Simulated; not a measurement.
# K: structures and their energies

21 relaxations of K ended in 14 distinct structures. Computed with PBEsol (plane waves to 420 eV, PAW, scalar-relativistic).

| # | space group | Pearson | type | E − E(lowest) (eV/atom) | V (Å³/atom) | coordination | runs ending here |
|---|---|---|---|---|---|---|---|
| 1 | Fm-3m | cF4 | fcc (Cu type) | 0.00 | 71.07 | K 12 (cuboctahedral) | 3 |
| 2 | P6₃/mmc | hP2 | hcp (Mg type) | 0.00 | 71.15 | K 12 (anticuboctahedral) | 1 |
| 3 | P6₃/mmc | hP4 | AFLOW prototype A_hP4_194_ac (A3', as in La) | 0.00 | 71.13 | – | 1 |
| 4 | Im-3m | cI2 | bcc (W type) | 0.00 | 71.00 | K 8 (cubic)+6 | 6 |
| 5 | I4/mmm | tI2 | – | 0.00 | 70.99 | – | 1 |
| 6 | P6/mmm | hP3 | – | 0.01 | 71.27 | – | 1 |
| 7 | Pa-3 | cP8 | – | 0.02 | 72.32 | – | 1 |
| 8 | P4₃2₁2 | tP12 | – | 0.04 | 73.35 | – | 1 |
| 9 | P6/mmm | hP1 | AFLOW prototype A_hP1_191_a (A_f, as in Sn) | 0.06 | 73.61 | – | 1 |
| 10 | I4₁/amd | tI4 | – | 0.07 | 73.90 | – | 1 |
| 11 | I4₁/amd | tI4 | AFLOW prototype A_tI4_141_a (A5, as in Sn) | 0.07 | 73.43 | – | 1 |
| 12 | Pm-3m | cP1 | AFLOW prototype A_cP1_221_a (A_h) | 0.11 | 75.68 | – | 1 |
| 13 | Fmmm | oF12 | – | 0.15 | 86.98 | – | 1 |
| 14 | Fd-3m | cF8 | diamond type | 0.32 | 104.60 | K 4 (tetrahedral) | 1 |

Coordination numbers (neighbours up to the widest gap in distance over summed covalent radii, below 1.35; n+m marks a second, longer set). All are gapless at this level. Fm-3m, cF4, fcc (Cu type) is the lowest of the structures calculated here, level within the accuracy with P6₃/mmc, hP2, hcp (Mg type); P6₃/mmc, hP4, AFLOW prototype A_hP4_194_ac (A3', as in La); Im-3m, cI2, bcc (W type); and I4/mmm, tI2, a tetragonal cell between bcc and fcc.

Space group Fm-3m (No. 225); a = 6.575 Å, b = 6.575 Å, c = 6.575 Å, α = 90.00°, β = 90.00°, γ = 90.00°

```csv
atom,site,symmetry,x,y,z
K,4a,m-3m,0.0000,0.0000,0.0000
```
(The calculation used a cell of 1 atom; values per cell refer to that cell.)

Probably no minimum, since a slightly shaken restart fell lower: Pm-3m, cP1, AFLOW prototype A_cP1_221_a (A_h) (by 0.11 eV/atom, to I4/mmm); Fmmm, oF12 (by 0.15 eV/atom, to P-1, a slightly distorted bcc cell). Each run could gain symmetry but not lose that of its start, so entries can be saddle points. From databases, or of a type measured for this composition: Im-3m, cI2, bcc (W type); the others are generated cells (placed on structure types, drawn at random, substituted or restacked) that were not matched to a known phase here. Energies are at zero temperature and pressure, without zero-point motion. No spin polarisation in the result.
